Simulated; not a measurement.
ZnSnO3 in space group R3c (No. 161; Zn on 6a, Sn on 6a, O on 18b) at seven volumes, LDA in a plane-wave PAW code, shape and atoms relaxed at each. One row is withheld.

```json
[
 {"V (Å³/atom)": "9.943", "P (GPa)": "?", "gap on the k-mesh (eV)": "?"},
 {"V (Å³/atom)": "10.271", "P (GPa)": "13.85", "gap on the k-mesh (eV)": "1.82"},
 {"V (Å³/atom)": "10.599", "P (GPa)": "6.39", "gap on the k-mesh (eV)": "1.64"},
 {"V (Å³/atom)": "10.927", "P (GPa)": "0.00", "gap on the k-mesh (eV)": "1.45"},
 {"V (Å³/atom)": "11.255", "P (GPa)": "-5.47", "gap on the k-mesh (eV)": "1.25"},
 {"V (Å³/atom)": "11.583", "P (GPa)": "-10.07", "gap on the k-mesh (eV)": "1.07"},
 {"V (Å³/atom)": "11.910", "P (GPa)": "-13.94", "gap on the k-mesh (eV)": "0.89"}
]
```

Q: Fit the shown pressures and predict the withheld one.

A: Third-order Birch–Murnaghan: P = (3/2)B₀(x^(7/2) − x^(5/2))[1 + (3/4)(B′ − 4)(x − 1)] with x = (V₀/V)^(2/3). Least squares on the six rows gives V₀ = 10.926 Å³/atom, B₀ = 195.7 GPa, B′ = 4.41. At V = 9.943, x = 1.0649 and P = 22.73 GPa. The run itself gave 22.50 GPa.

Q: Do the same for the gap.

A: A parabola in y = ln(V/V₀) gives E_g = 1.45 + (-6.3)y + (-2)y² eV; at y = -0.0943 the fit, with its coefficients unrounded, gives 2.01 eV. The run gave 2.00 eV.

Symmetry was held in the LDA relaxation. Spin–orbit coupling is left out wherever it is not named.

Potentials: the later of the program's two PAW sets.
